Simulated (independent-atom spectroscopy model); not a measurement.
Simulated: angle-resolved photoelectron peak ratio of a uniform film on a substrate, with effective attenuation lengths from TPP-2M inelastic mean free paths (nominal band gaps) corrected for elastic scattering by the single-scattering albedo, Dirac-Hartree-Slater cross sections, magic-angle geometry in the dipole approximation. Angles are from the surface normal. Film SiO₂ (2.04 g/cm³) on GaN (6.15 g/cm³), photon energy 5414.7 eV, peaks Si 1s (film) and Ga 2s (substrate).

Attenuation lengths: 8.25 nm for the film peak in the film, 9.32 nm for the substrate peak in the film and 5.36 nm in the substrate.

Question: The model is R = R∞·[1 − exp(−d/(L_f cos θ))]/exp(−d/(L_s cos θ)), with L_f and L_s the lengths of the film and substrate peaks in the film, and R∞ = 0.8156 the ratio of the two bulk signals. How thick is the film?

```
emission angle (°)  film/substrate ratio
                 0                0.0485
                10                0.0493
                20                0.0517
                30                0.0562
                40                0.0638
                45                0.0693
                50                0.0764
                55                0.0860
```

Answer: d = 0.48 nm. At normal emission 1 − exp(−d/L_f) = 0.0565 and exp(−d/L_s) = 0.950, which gives R ≈ 0.0485.
